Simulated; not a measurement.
Problem. Ga3Ni2 (La2O3 or Ni2Al3 type, space group No. 164) is relaxed with the unnamed program at the PBE level (PAW). What lattice parameters of the conventional cell result?

Solution. a = 4.077 Å, c = 4.917 Å.

Problem. Give the free coordinates with the occupied sites.

Solution. In one choice of origin and axes:

```json
[
 {"atom": "Ga", "site": "2d", "symmetry": "3m.", "x": "0.6667", "y": "0.3333", "z": "0.3602"},
 {"atom": "Ga", "site": "1a", "symmetry": "-3m.", "x": "0.0000", "y": "0.0000", "z": "0.0000"},
 {"atom": "Ni", "site": "2d", "symmetry": "3m.", "x": "0.3333", "y": "0.6667", "z": "0.1413"}
]
```

Space group P-3m1 (La2O3 or Ni2Al3 type). The first step of the workflow began from a Materials Project structure, measured or hypothetical; the Crystallography Open Database files this formula in space group No. 164, but the cells were not matched. Whether it is the stable phase at ambient conditions was not checked. Symmetry was held in the PBE relaxation; whether a distortion lowers the energy is not shown. No spin polarisation was allowed. Axis ratios of metals converge slowly with the k-mesh, so a and c are less sure than the volume.

Potentials: the later of the program's two PAW sets.
